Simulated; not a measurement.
V2SiN:
```
CELL_PARAMETERS angstrom
      2.89364     0.00000     0.00000
     -1.44682     2.50596     0.00000
      0.00000     0.00000    12.00725
ATOMIC_POSITIONS crystal
  V  0.66667 0.33333 0.58935
  V  0.33333 0.66667 0.41065
  V  0.33333 0.66667 0.08935
  V  0.66667 0.33333 0.91065
  Si 0.66667 0.33333 0.25000
  Si 0.33333 0.66667 0.75000
  N  0.00000 0.00000 0.50000
  N  0.00000 0.00000 0.00000
```

This is the PBEsol-relaxed structure. x, y and z are the axes in which the lattice vectors are written.

Task: All from PBEsol (plane waves, PAW), unless another level is named. Give the Hill bulk and shear moduli.

Result: 222 and 106 GPa.

Task: And the elastic constants (relaxed ions, GPa)?

Result: C11 = 314, C12 = 144, C13 = 182, C33 = 371, C44 = 152.

Space group P6_3/mmc. The start of the workflow was typed in or built on a structure type; neither database checked (COD, Materials Project) lists it. Whether it is the stable phase at ambient conditions was not checked. The PBEsol relaxation kept the symmetry of its start; whether a distortion lowers the energy is not shown. The workflow began spin-polarised and lost its moments. As this level gives no gap, shear constants depend on the k-mesh and smearing (Fermi–Dirac, 0.1 eV here). On the denser mesh and wider smearing of the elastic run this cell carries a stress of 0.4 GPa.

Potentials: the earlier of the program's two PAW sets. The files were generated under PBE; for other functionals the program regenerates the frozen cores, and for LDA and PBEsol the local potential too.
